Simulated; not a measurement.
BRu (CsCl type), relaxed with PBEsol (plane waves, PAW): a = b = c = 2.6714 Å, α = β = γ = 90.00°.

| Property | Result |
|---|---|
| ΔH_f (eV/atom) | 0.01 |
| B₀ by P(V) fit (GPa) | 349 |

Problem. The same phase is relaxed and computed with PBE in the same code. What are the cell and these values now?

Solution. a = b = c = 2.6938 Å, α = β = γ = 90.00°.

- ΔH_f (eV/atom) = 0.07
- B₀ by P(V) fit (GPa) = 322

Constructed cells (a structure type filled with these elements, in neither database checked): BRu, CsCl type. All cells were relaxed under the symmetry of their starts (and spin orders); stability against distortions was not tested throughout. Named crystals with no word on spin ran without spin polarisation. Spin–orbit coupling is left out wherever it is not named.

Potentials: the earlier of the program's two PAW sets. The files were generated under PBE; for other functionals the program regenerates the frozen cores, and for LDA and PBEsol the local potential too.

The program is a plane-wave DFT code.

Formation energies count from the lowest solids of the elements computed at the same level, not from gases.
